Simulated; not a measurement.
MnF$_{2}$:
```yaml
crystal:
  lattice:
    - [3.44171, -3.44171, 0.00000]
    - [3.44171, 3.44171, 0.00000]
    - [0.00000, 0.00000, 3.29358]
  atoms:
    - { symbol: Mn, position: [0.50000, 0.50000, 0.50000] }
    - { symbol: Mn, position: [0.00000, 0.00000, 0.00000] }
    - { symbol: F, position: [0.69614, 0.30386, 0.00000] }
    - { symbol: F, position: [0.30386, 0.69614, 0.00000] }
    - { symbol: F, position: [0.19614, 0.19614, 0.50000] }
    - { symbol: F, position: [0.80386, 0.80386, 0.50000] }
```

Relaxed with r²SCAN. The run started spin-polarised and ended antiferromagnetic, with the two Mn moments opposed. Special points in fractions of this cell's reciprocal vectors: Γ (0.000, 0.000, 0.000); Y (-0.500, 0.500, 0.000); C0 (-0.500, 0.500, 0.000); Σ0 (0.500, 0.500, 0.000); Z (0.000, 0.000, 0.500); A0 (0.500, 0.500, 0.500); E0 (-0.500, 0.500, 0.500); T (-0.500, 0.500, 0.500); S (0.000, 0.500, 0.000); R (0.000, 0.500, 0.500).

Task: List the band energies nearest the valence-band maximum at these points for DFT-r²SCAN with PAW potentials.

Result: In eV from the valence-band maximum; about four levels below and three above (degenerate sets whole), none deeper than 8.9 eV; points with the same levels are listed once.

```
k                       below           above
----  -----------------------  --------------
Γ ↑   -1.44 -1.27 -0.33 -0.05  3.00 3.93 4.50
Y ↑   -1.44 -1.20 -0.50 -0.04  3.99 4.49 4.51
Z ↑   -1.43 -1.17 -0.53 -0.24  4.23 4.27 4.39
A0 ↑  -1.47 -1.27 -0.55 -0.07  4.23 4.25 4.50
S ↑    -1.40 -1.25 -0.07 0.00  3.93 4.47 4.47
R ↑   -1.47 -1.27 -0.62 -0.02  4.21 4.26 4.49
```

Space group P4_2/mnm (rutile). The r²SCAN relaxation kept the symmetry of its start, as lowered by the spin order. Spin order of the final state: antiferromagnetic, chosen from 2 collinear starts compared on coarse meshes (ties went to the first, and starts can fall back to one state), not a proven ground state. Other orbital occupations within this spin state were not tried. No Hubbard U is applied. Point labels and valley counts follow the cell and symmetry of the run, lower than the named group.

Potentials: the later of the program's two PAW sets.
